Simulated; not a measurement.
BF3, before and after

Recipe of this trial structure of BF3: species swapped into a database cell of LiZn3 (Fm-3m, No. 225), with B on the Li sites and F on the Zn sites. The dimensions are guesses.

start.cif

```cif
data_structure
_symmetry_space_group_name_H-M 'Fm-3m'
_symmetry_Int_Tables_number 225
_cell_length_a 5.5174
_cell_length_b 5.5174
_cell_length_c 5.5174
_cell_angle_alpha 90.000
_cell_angle_beta 90.000
_cell_angle_gamma 90.000
_cell_volume 167.96
loop_
_atom_site_label
_atom_site_type_symbol
_atom_site_symmetry_multiplicity
_atom_site_Wyckoff_symbol
_atom_site_fract_x
_atom_site_fract_y
_atom_site_fract_z
_atom_site_occupancy
B1 B 4 a 0.00000 0.00000 0.00000 1
F1 F 8 c 0.25000 0.75000 0.75000 1
F2 F 4 b 0.50000 0.00000 0.00000 1
```

Method: DFT PBE, scalar-relativistic, plane waves, PAW. Cutoff 420 eV, Gaussian smearing, Γ-centred meshes. Cell and atoms relax first on a coarse mesh and then on a finer one. In between, the cell is made exact in the group found at 0.06 Å. In metals the finer mesh still leaves noise of several meV/atom or more. The steps can't lower the symmetry of their start.

end.cif

```cif
data_structure
_symmetry_space_group_name_H-M 'Fm-3m'
_symmetry_Int_Tables_number 225
_cell_length_a 5.0509
_cell_length_b 5.0509
_cell_length_c 5.0509
_cell_angle_alpha 90.000
_cell_angle_beta 90.000
_cell_angle_gamma 90.000
_cell_volume 128.86
loop_
_atom_site_label
_atom_site_type_symbol
_atom_site_symmetry_multiplicity
_atom_site_Wyckoff_symbol
_atom_site_fract_x
_atom_site_fract_y
_atom_site_fract_z
_atom_site_occupancy
B1 B 4 a 0.00000 0.00000 0.00000 1
F1 F 8 c 0.25000 0.75000 0.75000 1
F2 F 4 b 0.50000 0.00000 0.00000 1
```

The symmetry stays Fm-3m (No. 225). The end has the BiF3 (D0_3) type. The volume per atom shrinks by 23.3 %, from 10.5 to 8.1 Å³. The shortest distance goes from 2.39 Å (B–F and F–F) to 2.19 Å (B–F and F–F). The energy falls by about 0.16 eV/atom (the start's value is from the coarse mesh).

* Volume per atom: 8.05 Å³
* Density: 3.50 g/cm³
* Energy over the elements: +0.43 eV/atom
* Gap on the 16×16×16 mesh of the 4-atom cell: 0 eV (a metal)

Energies over the elements count from the elements' standard structures at the same level (F₂ as a molecule), with no fitted energy shifts. A positive value: parting into the elements would lower its energy.

The last run used Gaussian smearing of 0.10 eV. Symmetry constrained the relaxation, so the result can be a saddle point. In all, the 3 runs took 98 s on 1 thread of Intel(R) Xeon(R) Processor @ 2.50GHz (Skylake/Cascade Lake) (shared host). Another cell of BF3 relaxed alike, in P6/mmm, lies 1.42 eV/atom lower, so this cell isn't the stable form at this level.
